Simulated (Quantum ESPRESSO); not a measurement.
**Band energies of WSe2 monolayer at +3 % biaxial strain**

```
WSe2
1.0
    3.36941     0.00000     0.00000
   -1.68470     2.91799     0.00000
    0.00000     0.00000    16.30000
Se W
2 1
Direct
  0.00000   0.00000   0.89958
  0.00000   0.00000   0.10042
  0.33333   0.66667   0.00000
```

PBE (stringent potentials; Quantum ESPRESSO, PseudoDojo norm-conserving, 104 Ry, without SOC); path ΓMKΓ; energies in eV from the valence-band maximum.

| k (1/Å) | point | band 27 | band 28 | band 29 | band 30 | band 31 | band 32 | band 33 | band 34 |
|---|---|---|---|---|---|---|---|---|---|
| 0.00 | Γ | -2.52 | -1.87 | -1.40 | -1.40 | -0.06 | 2.83 | 2.83 | 3.08 |
| 0.11 |  | -2.49 | -2.03 | -1.46 | -1.30 | -0.08 | 2.74 | 2.90 | 2.91 |
| 0.22 |  | -2.39 | -2.33 | -1.63 | -1.20 | -0.15 | 2.56 | 2.59 | 2.90 |
| 0.32 |  | -2.69 | -2.23 | -1.86 | -1.20 | -0.29 | 2.30 | 2.46 | 2.71 |
| 0.43 |  | -3.08 | -2.12 | -2.03 | -1.31 | -0.52 | 2.13 | 2.52 | 2.52 |
| 0.54 |  | -3.50 | -2.38 | -1.81 | -1.48 | -0.79 | 2.10 | 2.35 | 2.73 |
| 0.65 |  | -3.91 | -2.61 | -1.64 | -1.58 | -1.01 | 2.16 | 2.23 | 3.01 |
| 0.75 |  | -4.28 | -2.80 | -1.76 | -1.39 | -1.11 | 2.17 | 2.28 | 3.30 |
| 0.86 |  | -4.18 | -2.94 | -1.84 | -1.24 | -1.07 | 2.16 | 2.42 | 3.54 |
| 1.08 | M | -4.10 | -3.05 | -1.90 | -1.11 | -0.90 | 2.19 | 2.59 | 3.73 |
| 1.20 |  | -4.08 | -3.09 | -1.90 | -1.58 | -0.65 | 2.18 | 2.61 | 3.81 |
| 1.33 |  | -4.04 | -3.16 | -2.31 | -1.91 | -0.46 | 2.06 | 2.75 | 3.67 |
| 1.45 |  | -3.99 | -3.18 | -3.07 | -1.98 | -0.30 | 1.80 | 3.02 | 3.32 |
| 1.57 |  | -4.05 | -3.62 | -3.15 | -2.08 | -0.11 | 1.50 | 3.11 | 3.30 |
| 1.70 | K | -4.24 | -3.73 | -3.12 | -2.14 | 0.00 | 1.33 | 3.05 | 3.44 |
| 1.79 |  | -4.11 | -3.70 | -3.14 | -2.09 | -0.08 | 1.45 | 3.07 | 3.33 |
| 1.89 |  | -3.96 | -3.55 | -3.20 | -1.97 | -0.28 | 1.72 | 3.03 | 3.09 |
| 2.08 |  | -4.11 | -3.29 | -2.84 | -1.60 | -0.62 | 2.08 | 2.41 | 2.96 |
| 2.18 |  | -4.21 | -3.26 | -2.48 | -1.42 | -0.72 | 1.92 | 2.42 | 2.80 |
| 2.27 |  | -3.81 | -3.16 | -2.19 | -1.27 | -0.77 | 1.83 | 2.41 | 2.63 |
| 2.37 |  | -3.42 | -2.96 | -2.04 | -1.16 | -0.73 | 1.88 | 2.39 | 2.47 |
| 2.46 |  | -3.10 | -2.62 | -2.05 | -1.09 | -0.59 | 2.01 | 2.38 | 2.43 |
| 2.56 |  | -2.82 | -2.23 | -2.16 | -1.08 | -0.40 | 2.18 | 2.36 | 2.57 |
| 2.65 |  | -2.54 | -2.30 | -1.87 | -1.11 | -0.23 | 2.39 | 2.43 | 2.75 |
| 2.75 |  | -2.42 | -2.25 | -1.61 | -1.19 | -0.13 | 2.59 | 2.66 | 2.92 |
| 2.94 | Γ | -2.52 | -1.87 | -1.40 | -1.40 | -0.06 | 2.83 | 2.83 | 3.08 |

The PBE gap is direct, 1.33 eV at K. The valence-band maximum lies 5.20 eV below the vacuum level.

Without spin-orbit coupling, band edges of such heavy elements can be off by tenths of an eV.

Geometry strained from the cell relaxed with PBEsol, atoms relaxed again.
